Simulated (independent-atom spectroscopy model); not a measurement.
X-ray reflectivity of IrO₂ / GaP / BN / InSb / InP

Model calculation of the specular X-ray reflectivity by Parratt recursion with Névot-Croce roughness and Henke factors; no beam divergence or background; θ is the grazing angle of incidence, not 2θ. Photon energy 6930.3 eV; layers from the top.

```tsv
layer	density (g/cm³)	thickness (nm)	roughness of its top (nm)
IrO₂	10.3	32.8	0.76
GaP	4.14	3.22	0.88
BN	1.91	3.61	0.2
InSb	5.1	24.6	0.63
InP	4.81	substrate	0.84
```

| θ (°) | log₁₀ R |
| --- | --- |
| 0.07 | -0.01 |
| 0.09 | -0.02 |
| 0.11 | -0.02 |
| 0.13 | -0.02 |
| 0.15 | -0.03 |
| 0.17 | -0.03 |
| 0.19 | -0.04 |
| 0.21 | -0.04 |
| 0.23 | -0.05 |
| 0.25 | -0.05 |
| 0.27 | -0.06 |
| 0.29 | -0.07 |
| 0.31 | -0.07 |
| 0.33 | -0.08 |
| 0.35 | -0.09 |
| 0.37 | -0.10 |
| 0.39 | -0.12 |
| 0.41 | -0.14 |
| 0.43 | -0.17 |
| 0.45 | -0.21 |
| 0.47 | -0.29 |
| 0.49 | -0.47 |
| 0.51 | -0.67 |
| 0.53 | -0.74 |
| 0.55 | -0.97 |
| 0.57 | -1.26 |
| 0.59 | -1.19 |
| 0.61 | -1.16 |
| 0.63 | -1.34 |
| 0.65 | -1.67 |
| 0.67 | -1.74 |
| 0.69 | -1.63 |
| 0.71 | -1.63 |
| 0.73 | -1.77 |
| 0.75 | -1.96 |
| 0.77 | -2.06 |
| 0.79 | -2.07 |
| 0.81 | -2.11 |
| 0.83 | -2.20 |
| 0.85 | -2.25 |
| 0.87 | -2.23 |
| 0.89 | -2.25 |
| 0.91 | -2.39 |
| 0.93 | -2.63 |
| 0.95 | -2.80 |
| 0.97 | -2.65 |
| 0.99 | -2.47 |
| 1.01 | -2.43 |
| 1.03 | -2.57 |
| 1.05 | -2.92 |

The reflectivity stays below one half from 0.49° on. Away from its ends the grid shows 4 minima deeper than 0.02 in log₁₀ R, and log₁₀ R is -2.9 at 1.05°. Above the critical angle this step would barely resolve the fastest fringes.
